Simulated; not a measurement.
Theory: DFT PBE, scalar-relativistic, plane waves, PAW. Settings: cutoff 420 eV, Γ-centred meshes spaced at most about 0.3 Å⁻¹, and about 0.25 Å⁻¹ or finer for metals (2π included), Gaussian smearing. No spin polarisation.

These are static total energies at zero pressure.

Compare these two cells of TlGa, each relaxed at this level.

A.

```cif
data_structure
_symmetry_space_group_name_H-M 'P4/nmm:1'
_symmetry_Int_Tables_number 129
_cell_length_a 3.8005
_cell_length_b 3.8005
_cell_length_c 7.4835
_cell_angle_alpha 90.000
_cell_angle_beta 90.000
_cell_angle_gamma 90.000
_cell_volume 108.09
loop_
_atom_site_label
_atom_site_type_symbol
_atom_site_symmetry_multiplicity
_atom_site_Wyckoff_symbol
_atom_site_fract_x
_atom_site_fract_y
_atom_site_fract_z
_atom_site_occupancy
Tl1 Tl 2 c 0.00000 0.50000 0.35386 1
Ga1 Ga 2 a 0.00000 0.00000 0.00000 1
```

B.

```cif
data_structure
_symmetry_space_group_name_H-M 'Fm-3m'
_symmetry_Int_Tables_number 225
_cell_length_a 5.9940
_cell_length_b 5.9940
_cell_length_c 5.9940
_cell_angle_alpha 90.000
_cell_angle_beta 90.000
_cell_angle_gamma 90.000
_cell_volume 215.36
loop_
_atom_site_label
_atom_site_type_symbol
_atom_site_symmetry_multiplicity
_atom_site_Wyckoff_symbol
_atom_site_fract_x
_atom_site_fract_y
_atom_site_fract_z
_atom_site_occupancy
Tl1 Tl 4 a 0.00000 0.00000 0.00000 1
Ga1 Ga 4 b 0.50000 0.00000 0.00000 1
```

Problem. Which form is favoured at zero pressure, and by what margin per atom?

Solution. A is lower, by 111 meV/atom. A has space group P4/nmm (No. 129), 27.0 Å³/atom and no gap on its mesh; B has the rock salt type, space group Fm-3m (No. 225), 26.9 Å³/atom and no gap. Counting all near atoms (those within 1.25 times the shortest distance at each site; a plus sign parts nearer from farther groups), A has Tl 12, Ga 4+4 and B has Tl 6, Ga 6. Even the lower one lies +0.08 eV/atom against the reference forms of the elements (uncorrected), so neither is stable at this level. In A, Tl has 4 Ga at 3.26 Å, 4 Tl at 3.47 Å and 4 Tl at 3.80 Å; around Ga lie 4 Ga at 2.69 Å and 4 Tl at 3.26 Å. In B, Tl is surrounded by 6 Ga at 3.00 Å; Ga has 6 Tl at 3.00 Å. Both come from invented guesses.

Spin–orbit coupling, which can matter for Tl, is left out. Cells relaxed within their symmetry can be saddle points.
